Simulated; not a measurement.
According to LDA in a plane-wave PAW code, LaCl3 in the hexagonal phase (P6_3/m; La on 2c, Cl on 6h) relaxes to a = 7.315 Å, c = 4.278 Å. Cl has 3 nearest neighbours from 2.89 Å (trigonal pyramidal). Against the elements it lies at -2.46 eV/atom, with no fitted shifts.

It is gapped at this level: 3.90 eV (indirect). The valence maximum lies at M and the conduction minimum on the Γ–A line, 62 % of the way from Γ (2 equivalent valleys). The electron mass is 5.4, 5.4, 16 mₑ (principal values). The hole mass is 1.2, 1.3, 4.0 mₑ (principal values).

The bulk modulus is 382 kbar.

The first step of the workflow began from a Materials Project structure, measured or hypothetical; the Crystallography Open Database copy checked does not list it. Its standing as an ambient phase is unchecked. The LDA relaxation kept the symmetry of its start; its stability against distortions is not shown here. The references are the lowest solids computed at this level, not always the standard phases (solids in place of the gases). Spin–orbit coupling is left out wherever it is not named.

Potentials: the later of the program's two PAW sets.
